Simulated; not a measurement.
MgO in space group P6_3/mmc (No. 194; Mg on 2c, O on 2d) at seven volumes, the unnamed program at the PBEsol level (PAW), shape and atoms relaxed at each. One row is withheld.

| V (Å³/atom) | P (GPa) | gap on the k-mesh (eV) |
|---|---|---|
| 10.087 | 14.88 | 3.75 |
| 10.420 | 9.14 | 3.59 |
| 10.752 | 4.22 | 3.43 |
| 11.085 | 0.00 | 3.27 |
| 11.418 | -3.62 | 3.13 |
| 11.750 | ? | ? |
| 12.083 | -9.40 | 2.87 |

Question: Fit the shown pressures and predict the withheld one.

Answer: P = (3/2)B₀(x^(7/2) − x^(5/2))[1 + (3/4)(B′ − 4)(x − 1)] with x = (V₀/V)^(2/3). Least squares on the six rows gives V₀ = 11.085 Å³/atom, B₀ = 130 GPa, B′ = 4.09. At V = 11.750, x = 0.9619 and P = -6.72 GPa. The run itself gave -6.73 GPa.

Question: Do the same for the gap.

Answer: A parabola in y = ln(V/V₀) gives E_g = 3.27 + (-4.9)y + (2)y² eV; at y = 0.0583 that is 3.00 eV. The run gave 3.00 eV.

The workflow started from a Materials Project entry (that database holds measured and hypothetical structures alike); the Crystallography Open Database copy checked does not list it. It is not the phase usual at ambient conditions (space group No. 225). The PBEsol relaxation kept the symmetry of its start; phonons on a q-mesh show no instability.

Potentials: the later of the program's two PAW sets.
